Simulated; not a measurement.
## Property card for Nb2GaC

Nb$_{2}$GaC:
```
CELL_PARAMETERS angstrom
      3.13852     0.00000     0.00000
     -1.56926     2.71804     0.00000
      0.00000     0.00000    13.54967
ATOMIC_POSITIONS crystal
  Nb 0.66667 0.33333 0.90989
  Nb 0.33333 0.66667 0.09011
  Nb 0.33333 0.66667 0.40989
  Nb 0.66667 0.33333 0.59011
  Ga 0.66667 0.33333 0.25000
  Ga 0.33333 0.66667 0.75000
  C  0.00000 0.00000 0.00000
  C  0.00000 0.00000 0.50000
```

Space group P6_3/mmc (No. 194); conventional cell a = 3.1385 Å, b = 3.1385 Å, c = 13.5497 Å, α = 90.00°, β = 90.00°, γ = 120.00°.

Method: r²SCAN (plane waves, PAW). Geometry: relaxed at this level of theory. Other levels are named where they apply.

Cell and energy:

- Volume per atom = 14.45 Å³
- Density = 7.69 g/cm³
- Formation energy from the elements (no fitted shifts) = -58 kJ/mol of atoms

Electronic structure:

* **Electronic character**: metallic (no gap)
* **Density of states at the Fermi level**: 0.45 states/eV per atom (mean over ±0.08 eV)
* **Gap with spin–orbit coupling**: none (metallic)

Mechanics:

Bulk modulus (Birch–Murnaghan fit): 185 GPa
Pressure derivative B′: 4.8
Elastic constants (relaxed ions, GPa): C11 = 319, C12 = 95.2, C13 = 143, C33 = 290, C44 = 140
Mechanical stability: stable (all eigenvalues of C positive)
Hill bulk and shear moduli: 188 and 111 GPa
Young's modulus: 278 GPa
Poisson's ratio: 0.25
Debye temperature from the elastic constants: 516 K

Phonons:

- Highest zone-centre frequency: 631 cm⁻¹
- Zone-centre stability: no imaginary mode at Γ

Charges:

- Bader charges = Nb +1.28, Ga -0.69, C -1.87 e

The first step of the workflow began from a Materials Project structure, measured or hypothetical; the Crystallography Open Database copy checked does not list it. Its standing as an ambient phase is unchecked. Symmetry was held in the r²SCAN relaxation. No spin polarisation was allowed. As this level gives no gap, shear constants depend on the k-mesh and smearing (Fermi–Dirac, 0.1 eV here). As this level gives no gap, phonon frequencies hold no LO–TO term and depend on the k-mesh and smearing (Fermi–Dirac, 0.1 eV here). The references are the lowest solids computed at this level, not always the standard phases. Spin–orbit coupling is left out wherever it is not named.

Potentials: the later of the program's two PAW sets.
